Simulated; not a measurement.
In PBEsol in a plane-wave PAW code, FeBiO$_{3}$ in the monoclinic phase (Cc; Pearson symbol mS20) relaxes to a = 10.548 Å, b = 5.293 Å, c = 5.284 Å, β = 117.1°. Its formation energy from the elements is -119 kJ/mol of atoms, with no fitted shifts.

The Kohn–Sham gap is 0.64 eV (direct). The magnetic state found is antiferromagnetic.

The start of the workflow was typed in or built on a structure type; neither database checked (COD, Materials Project) lists it. It is not the phase usual at ambient conditions (space group No. 161). The PBEsol relaxation kept the symmetry of its start, as lowered by the spin order; its stability against distortions is not shown here. The final state is antiferromagnetic, chosen from 3 collinear starts compared on coarse meshes (ties went to the first, and starts can fall back to one state), not a proven ground state. No Hubbard U is applied. The references are the lowest solids computed at this level, not always the standard phases (solids in place of the gases). Spin–orbit coupling is left out wherever it is not named.

Potentials: the earlier of the program's two PAW sets. The files were generated under PBE; for other functionals the program regenerates the frozen cores, and for LDA and PBEsol the local potential too.
